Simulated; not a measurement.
**Property card for TaMoN**

TaMoN:
Space group P4/nmm, origin choice 1 (No. 129); a = 3.0663 Å, b = 3.0663 Å, c = 7.7449 Å, α = 90.00°, β = 90.00°, γ = 90.00°

```json
[
 {"atom": "Mo", "site": "2c", "symmetry": "4mm", "x": "0.5000", "y": "0.0000", "z": "0.0967"},
 {"atom": "Ta", "site": "2c", "symmetry": "4mm", "x": "0.0000", "y": "0.5000", "z": "0.3361"},
 {"atom": "N", "site": "2c", "symmetry": "4mm", "x": "0.5000", "y": "0.0000", "z": "0.3751"}
]
```

Space group P4/nmm (No. 129); conventional cell a = 3.066 Å, b = 3.066 Å, c = 7.745 Å, α = 90.00°, β = 90.00°, γ = 90.00°.

Method: PBEsol (plane waves, PAW). The cell and atoms are relaxed at this level. Other levels are named where they apply.

### Cell and energy

- Volume per atom = 12.14 Å³
- Density = 13.27 g/cm³
- Formation energy from the elements (no fitted shifts) = -0.89 eV/atom

### Electronic structure

- Electronic character = metallic (no gap)
- Density of states at the Fermi level = 0.25 states/eV per atom (mean over ±0.08 eV)
- Gap with spin–orbit coupling = none (metallic)

### Mechanics

- Bulk modulus (Birch–Murnaghan fit): 326 GPa
- Pressure derivative B′: 4.4

### Charges

- Bader charges = Mo +0.05, Ta +1.64, N -1.70 e

The workflow started from an entry of the Crystallography Open Database (COD). Its standing as an ambient phase is unchecked. The cell was relaxed with PBEsol under the symmetry of its start; whether a distortion lowers the energy is not shown. The run is not spin-polarised. The references are the lowest solids computed at this level, not always the standard phases (solids in place of the gases). Spin–orbit coupling is left out wherever it is not named.

Potentials: the later of the program's two PAW sets.
